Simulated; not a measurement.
Relaxed ScSi (space group Cmcm):

```
CELL_PARAMETERS angstrom
      3.90851    -9.73256     0.00000
      1.95425     4.86628     0.00000
      0.00000     0.00000     3.61065
ATOMIC_POSITIONS crystal
  Sc 0.06943 0.86115 0.75000
  Sc 0.56943 0.86115 0.75000
  Sc 0.43057 0.13885 0.25000
  Sc 0.93057 0.13885 0.25000
  Si 0.20913 0.58175 0.75000
  Si 0.70913 0.58175 0.75000
  Si 0.29087 0.41825 0.25000
  Si 0.79087 0.41825 0.25000
```

A phonon eigenvector at S = (0.5, 0.0, 0.0) is frozen into this cell: atom i moves by Q times the vector below, so Q is the largest atomic displacement, in Å. The cell is held. (q is in reciprocal vectors of the primitive cell; the cell shown is doubled to hold the pattern.)

| atom | x | y | z |
|---|---|---|---|
| Sc1 | 0.164 | 0.549 | 0.000 |
| Sc2 | -0.164 | -0.549 | 0.000 |
| Sc3 | 0.164 | 0.549 | 0.000 |
| Sc4 | -0.164 | -0.549 | 0.000 |
| Si5 | -0.927 | -0.376 | 0.000 |
| Si6 | 0.927 | 0.376 | 0.000 |
| Si7 | -0.927 | -0.376 | 0.000 |
| Si8 | 0.927 | 0.376 | 0.000 |

All values below come from LDA (plane waves to 420 eV, PAW, scalar-relativistic). k mesh 7×13×13 (Γ-centred), Fermi-Dirac smearing 0.05 eV. The energy includes the smearing's −TS. With partly filled bands, energies and forces of such displacements shift with the k mesh and the smearing. ScSi is run without spin polarisation. ScSi was relaxed with its symmetry unable to fall. This structure of ScSi comes from the Materials Project and wasn't matched to a measured cell, so whether it has been observed is unchecked. The zero of ΔE is the undisplaced structure.

```
Q (Å)   ΔE (meV/cell)
------  -------------
-0.180           1062
-0.120            470
-0.060            117
0.000               0
0.060             117
0.120             470
0.180            1062
```

Question: Which DFPT wavenumber at S = (0.5, 0.0, 0.0) belongs to this mode?
A) 154 cm⁻¹
B) 209 cm⁻¹
C) 382 cm⁻¹
D) 322 cm⁻¹

Answer: D, 322 cm⁻¹. The curvature of the scan gives 321 cm⁻¹

(For displaced atoms, the force is minus the slope of the energy, and its curvature is a force constant, which sets phonon frequencies.)
